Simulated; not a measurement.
YbPd:
```yaml
crystal:
  lattice:
    - [3.46375, 0.00000, 0.00000]
    - [0.00000, 3.46375, 0.00000]
    - [0.00000, 0.00000, 3.46375]
  atoms:
    - { symbol: Pd, position: [0.00000, 0.00000, 0.00000] }
    - { symbol: Yb, position: [0.50000, 0.50000, 0.50000], spin: 0.3 }
```

Relaxed with r²SCAN. Special points in fractions of this cell's reciprocal vectors: Γ (0.000, 0.000, 0.000); X (0.000, 0.500, 0.000); M (0.500, 0.500, 0.000); R (0.500, 0.500, 0.500).

Task: List the band energies nearest the Fermi level at these points for DFT-r²SCAN with PAW potentials.

Result: In eV from the Fermi level; about four levels below and three above (degenerate sets whole), none deeper than 8.9 eV; points with the same levels are listed once.

| k | below | above |
|---|---|---|
| Γ ↑ | -0.70 -0.70 -0.70 -0.69 -0.69 -0.69 | 2.81 2.81 7.35 7.35 7.35 |
| X ↑ | -0.60 -0.57 -0.57 -0.37 | 1.74 3.46 3.46 |
| M ↑ | -0.70 -0.70 -0.61 -0.61 -0.41 | 1.52 1.52 3.17 |
| R ↑ | -0.63 -0.63 -0.63 -0.47 -0.47 -0.47 | 4.72 8.73 8.73 |
| Γ ↓ | -0.38 -0.38 -0.38 -0.05 | 2.80 2.80 7.41 7.41 7.41 |
| X ↓ | -0.55 -0.26 -0.26 -0.18 | 0.05 1.73 3.49 3.49 |
| M ↓ | -0.41 -0.41 -0.40 -0.30 -0.11 | 1.53 1.53 3.17 |
| R ↓ | -0.39 -0.39 -0.39 -0.27 | 4.78 8.71 8.71 |

Space group Pm-3m (CsCl type). The workflow started from an entry of the Crystallography Open Database (COD). Its standing as an ambient phase is unchecked. Symmetry was held in the r²SCAN relaxation; its stability against distortions is not shown here. The final state is ferromagnetic, the only order run, not a proven ground state. The 4f shell is in the valence, and the state reached may lie above the lowest one. Other orbital occupations within this spin state were not tried. No Hubbard U is applied. Spin–orbit coupling is left out wherever it is not named.

Potentials: the later of the program's two PAW sets.
